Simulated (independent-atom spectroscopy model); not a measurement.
X-ray reflectivity of Ta / AlAs / In₂O₃ / Pt / GaAs

Calculated: specular X-ray reflectivity by Parratt recursion with Névot-Croce roughness and Henke factors; no beam divergence or background; θ is the grazing angle of incidence, not 2θ. Photon energy 8047.8 eV; layers from the top.

```
layer  density (g/cm³)  thickness (nm)  roughness of its top (nm)
   Ta            16.24            5.52                       0.95
 AlAs             3.57            1.94                       0.65
In₂O₃              6.9            3.04                       0.65
   Pt            20.36            21.4                       0.44
 GaAs             5.32       substrate                       0.29
```

(θ (°), log₁₀ R): (0.080, -0.01), (0.110, -0.02), (0.140, -0.02), (0.170, -0.03), (0.200, -0.04), (0.230, -0.04), (0.260, -0.05), (0.290, -0.06), (0.320, -0.07), (0.350, -0.09), (0.380, -0.11), (0.410, -0.16), (0.440, -0.29), (0.470, -0.99), (0.500, -0.70), (0.530, -0.28), (0.560, -0.27), (0.590, -0.39), (0.620, -0.51), (0.650, -0.66), (0.680, -1.06), (0.710, -1.22), (0.740, -1.39), (0.770, -2.19), (0.800, -3.08), (0.830, -2.51), (0.860, -3.96), (0.890, -2.51), (0.920, -2.12), (0.950, -2.28), (0.980, -3.10), (1.010, -3.73), (1.040, -3.00), (1.070, -2.95), (1.100, -2.70), (1.130, -2.48), (1.160, -2.59), (1.190, -3.11), (1.220, -2.93), (1.250, -2.42)

The reflectivity stays below one half from 0.59° on. Away from its ends the grid shows 5 minima deeper than 0.02 in log₁₀ R, and log₁₀ R is -2.4 at 1.25°.
